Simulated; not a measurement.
GaAs:
```yaml
crystal:
  lattice:
    - [3.98828, 0.00000, 0.00000]
    - [-1.99414, 3.45396, 0.00000]
    - [0.00000, 0.00000, 6.57284]
  atoms:
    - { symbol: Ga, position: [0.33333, 0.66667, 0.00002] }
    - { symbol: Ga, position: [0.66667, 0.33333, 0.50002] }
    - { symbol: As, position: [0.33333, 0.66667, 0.37398] }
    - { symbol: As, position: [0.66667, 0.33333, 0.87398] }
```

Relaxed with PBEsol.

Task: Decompose the optical modes at the zone centre into irreducible representations, and say which are infrared and Raman allowed.

Result: Point group 6mm: Γ_opt = A1 + 2B1 + E1 + 2E2. Infrared: A1, E1. Raman: A1, E1, E2.

Task: Assign frequencies (DFPT, plane-wave PAW PBEsol; without the LO–TO term).

Result: E2 54, B1 202, B1 232, E2 252, A1 261, E1 263 cm⁻¹.

Subscripts of B labels follow the axes of the standard setting.

Space group P6_3mc (wurtzite). The first step of the workflow began from a Materials Project structure, measured or hypothetical; the Crystallography Open Database copy checked does not list it. It is not the phase usual at ambient conditions (space group No. 216). The PBEsol relaxation kept the symmetry of its start; phonons on a q-mesh show no instability.

Potentials: the later of the program's two PAW sets.
